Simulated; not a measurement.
A: Ga$_{2}$Pt (fluorite type, space group Fm-3m), a = 6.0090 Å, b = 6.0090 Å, c = 6.0090 Å, α = 90.00°, β = 90.00°, γ = 90.00°
B: FeCo (CsCl type), a = b = c = 2.845 Å, α = β = γ = 90.00°
C: Rb (bcc, W type), a = b = c = 5.671 Å, α = β = γ = 90.00°

Scan: energy against volume (even scaling of the relaxed cell, symmetry kept). All come from one method, each on a k mesh of its own. All were relaxed with their symmetry unable to fall. Ga2Pt is run without spin polarisation. Relaxed FeCo ends ferromagnetic. Spin-orbit coupling is left out. This is a high-temperature form of Ga2Pt. The magnetic order is the one the run started from; other orders were not tried. (This holds for the magnetic or f-shell members.)

Task: Order them by bulk modulus (fitted) (highest first) at the level PBE (plane waves to 420 eV, PAW, scalar-relativistic).

Result: B (191 GPa), A (108 GPa), C (2.8 GPa)

(Under strain, the slope of the energy per volume gives the stress and its curvature an elastic modulus.)
